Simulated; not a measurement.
Input file for the program:

Input:
```yaml
crystal:
  lattice:
    - [5.075650135, 0.0, 0.0]
    - [0.0, 5.075650135, 0.0]
    - [0.0, 0.0, 5.075650135]
  atoms:
    - { symbol: La, position: [0.5, 0.5, 0.0] }
    - { symbol: La, position: [0.0, 0.5, 0.5] }
    - { symbol: La, position: [0.5, 0.0, 0.5] }
    - { symbol: In, position: [0.0, 0.0, 0.0] }
kpoints:
  mp_grid: { grid: [8, 8, 8] }
  band_path:
    path:
      - [[0.0, 0.0, 0.0], [0.0, 0.5, 0.0], [0.5, 0.5, 0.0], [0.0, 0.0, 0.0], [0.5, 0.5, 0.5], [0.0, 0.5, 0.0]]  # Γ-X-M-Γ-R-X
      - [[0.5, 0.5, 0.5], [0.5, 0.5, 0.0]]  # R-M
    npoints: 18
hamiltonian:
  xc: r2scan
  pseudopotentials: { kind: paw }
scf:
  n_extra_bands: 8
  convergence: { dr2_threshold: 0.0000000001 }
  occupations: { method: gaussian, width: 0.1 }
checkpoint: { write: metal.run }
output:
  forces: true
  stress: true
  eigenvalues: true
  cutoff_correction: 700 eV
  dos:
    e_range: [-15.0, 12.0]
    de: 0.05
    nscf_kmesh: { grid: [12, 12, 12] }
    projected: { site_lists: { cell: [In, La] } }
```

Output (shortened):

```
La: projections on atomic orbitals take those of the free atom [Kr 4d10] 4f0 5s2 5p6 5d1 6s2, of charge +0.00 (hamiltonian.pseudopotentials.projection_atoms) …
Pseudopotential: La, paw, valence charge 11
Pseudopotential: In, paw, valence charge 13
Functional definition: r2SCAN
Crystal: 4 atoms, lattice volume = 130.760 Å³
Basis set: ecut = 500 eV, 3287 PW (Γ), exchange–correlation on 160×160×160 points (64 copies of the dense FFT grid, shifted against one another)
Bands: 31, of which v1, the nominal top of the filled ones, is band 23 counted from 1 (22 counted from 0)
Symmetry: 48 space group operations
Space group: Pm-3m (ITA 221), of the structure as read, at distance tolerance 5.1e-5 Å
k-points: 35 of 512
SCF iter   1: F=—  HF=-24407.212457 eV  |F-HF|=—  |Δ(HF+E_count)|=         —  Δρ=8.94e-3  dr2=1.47e-1  dr2_τ=1.47e-2  ethr=1.77e-3  ⟨swp⟩=5.4  Hψ=5224  notcnv=0
preconditioner: auto → Kerker (q_TF=auto, 2.292 Å⁻¹)
SCF iter   2: F=—  HF=-24407.408962 eV  |F-HF|=—  |Δ(HF+E_count)|=   1.97e-1  Δρ=4.98e-3  dr2=6.21e-2  dr2_τ=9.38e-4  ethr=3.20e-4  ⟨swp⟩=3.0  Hψ=2483  notcnv=0  defer=86
SCF iter   3: F=—  HF=-24407.398986 eV  |F-HF|=—  |Δ(HF+E_count)|=   9.98e-3  Δρ=1.13e-3  dr2=3.28e-3  dr2_τ=1.86e-4  ethr=1.35e-4  ⟨swp⟩=3.9  Hψ=1997  notcnv=0  defer=86
SCF iter   4: F=—  HF=-24407.399944 eV  |F-HF|=—  |Δ(HF+E_count)|=   9.58e-4  Δρ=5.57e-4  dr2=8.45e-4  dr2_τ=7.81e-6  ethr=7.14e-6  ⟨swp⟩=2.4  Hψ=1398  notcnv=0  defer=86
SCF iter   5: F=—  HF=-24407.400193 eV  |F-HF|=—  |Δ(HF+E_count)|=   2.49e-4  Δρ=1.50e-4  dr2=7.97e-5  dr2_τ=4.18e-7  ethr=1.84e-6  ⟨swp⟩=2.8  Hψ=1743  notcnv=0  defer=86
SCF iter   6: F=—  HF=-24407.400202 eV  |F-HF|=—  |Δ(HF+E_count)|=   8.30e-6  Δρ=4.50e-5  dr2=5.46e-6  dr2_τ=2.96e-8  ethr=1.73e-7  ⟨swp⟩=2.3  Hψ=1451  notcnv=0  defer=86
SCF iter   7: F=—  HF=-24407.400204 eV  |F-HF|=—  |Δ(HF+E_count)|=   2.47e-6  Δρ=1.61e-5  dr2=6.88e-7  dr2_τ=3.90e-9  ethr=1.19e-8  ⟨swp⟩=2.0  Hψ=1187  notcnv=0  defer=86
SCF iter   8: F=—  HF=-24407.400204 eV  |F-HF|=—  |Δ(HF+E_count)|=   3.40e-8  Δρ=4.37e-6  dr2=5.25e-8  dr2_τ=3.08e-10  ethr=1.49e-9  ⟨swp⟩=2.3  Hψ=1555  notcnv=0  defer=86
SCF iter  10: F=-24407.400204 eV  HF=-24407.400204 eV  |F-HF|=4.00e-11  |Δ(HF+E_count)|=  5.31e-10  Δρ=1.97e-7  dr2=4.26e-11  dr2_τ=1.12e-12  ethr=1.00e-12  ⟨swp⟩=15.4  Hψ=6522  notcnv=0
SCF 1 converged in 10 iterations: F = -24407.400204 eV  dr2 = 4.26e-11
NSCF: frozen V_eff on 110 k-points
NSCF: frozen V_eff on 84 k-points
SCF converged after 10 iterations
Free energy (F): -24407.400204 eV
Harris-Foulkes:  -24407.400204 eV  (|F-HF|=4.00e-11)
Internal energy: -24407.368198 eV  (E = F + TS)
E sigma→0 (E₀):  -24407.384201 eV
Entropy (-TS):   -0.032006 eV (-8.001 meV/atom)
Estimated correction to a cutoff of 700 eV: -0.004647 eV
Fermi energy:    11.508504 eV
--- Per-component energies (eV) ---
  E_band       = -147.621411
  E_kinetic    = 822.737448
  E_local      = -2106.707202  (includes V_loc(G=0)·N_el)
  E_nonlocal   = 645.137824
  E_hartree    = 772.791079
  E_xc         = -598.442734
  E_vxc        = -590.168777  (∫ρ·V_xc dr)
  E_paw        = -20494.035660  (= ΣΔE_a)
  E_vpaw       = -496.765801  (= ΣTr[D̂ρ^β])
  E_aug_tail   = 0.000008  (compensation charges beyond the density's cutoff)
  E_vtau       = 32.562825  (kinetic-family band-sum trace: ∫τ·v_τ [+ j·A + Jᵃ·Aᵃ] dr)
  E_ewald      = -3450.020044
  E_core_change = 1.171083  (= ΣΔE_core)
  E_smearing   = -0.032006  (= −TS)
  E_closure    = 0.000000  (closes the sum)
  Σ components = -24407.400204   (vs F -24407.400204, Δ=0.00e0)
  [band-id]    e_kinetic+e_local+e_nonlocal+2·e_hartree+e_vxc+e_vpaw+e_augmentation_tail+e_vtau = -147.621516   (vs E_band -147.621411, Δ=-1.05e-4)
--- Forces (eV/Å), atoms counted from 1 ---
  atom   1  La     0.00000000     0.00000000     0.00000000
  atom   2  La     0.00000000     0.00000000     0.00000000
  atom   3  La     0.00000000     0.00000000     0.00000000
  atom   4  In     0.00000000     0.00000000     0.00000000
  max |Σ_I F_I| component: 0.0 eV/Å
--- Stress (GPa, compression-positive) ---
       -0.004385       0.000000       0.000000
        0.000000      -0.004385       0.000000
        0.000000       0.000000      -0.004385
  P = ⅓ Tr σ = -0.0044 GPa (-0.044 kbar)
--- Band table (eV; the first three rows and the last of 35) ---
  k-point 0: bands = ["-22.5867", "-22.2466", "-22.2466", "-6.4378", "-6.4378", "-6.4378", "-5.5468", "-5.5468", "-5.5468", "-5.1168", "-5.1168", "-5.1168", "-2.7325", "-2.7325", "-2.7325", "-2.7225", "-2.7225", "5.3492", "8.6368", "10.6027", "10.6027", …
  k-point 1: bands = ["-22.5755", "-22.2583", "-22.2464", "-6.4119", "-6.4119", "-6.3990", "-5.5607", "-5.5607", "-5.5564", "-5.1818", "-5.1389", "-5.1389", "-2.7324", "-2.7271", "-2.7271", "-2.7206", "-2.7181", "5.4713", "8.7928", "10.4651", "10.6420", …
  k-point 2: bands = ["-22.5442", "-22.2908", "-22.2459", "-6.3414", "-6.3414", "-6.2846", "-5.6042", "-5.6042", "-5.5794", "-5.3582", "-5.1902", "-5.1902", "-2.7321", "-2.7162", "-2.7141", "-2.7141", "-2.7078", "5.8042", "9.2165", "9.9103", "10.6908", …
  k-point 34: bands = ["-22.3574", "-22.3574", "-22.3574", "-6.9534", "-6.3108", "-6.3108", "-6.3108", "-5.1662", "-5.1662", "-5.1055", "-5.1055", "-5.1055", "-2.7306", "-2.7306", "-2.7306", "-2.7061", "-2.7061", "5.8515", "10.4013", "10.4013", "10.4013", …
```

Cost: about 100 core-seconds (a rough figure) on shared cores.

The workflow started from a Materials Project entry (that database holds measured and hypothetical structures alike); the Crystallography Open Database files this formula in space group No. 221, but the cells were not matched. Whether it is the stable phase at ambient conditions was not checked. The r²SCAN relaxation kept the symmetry of its start; its stability against distortions is not shown here. Scalar-relativistic: spin–orbit coupling is off unless named, which matters more the heavier the elements.

Potentials: the later of the program's two PAW sets.

The program is a plane-wave DFT code.
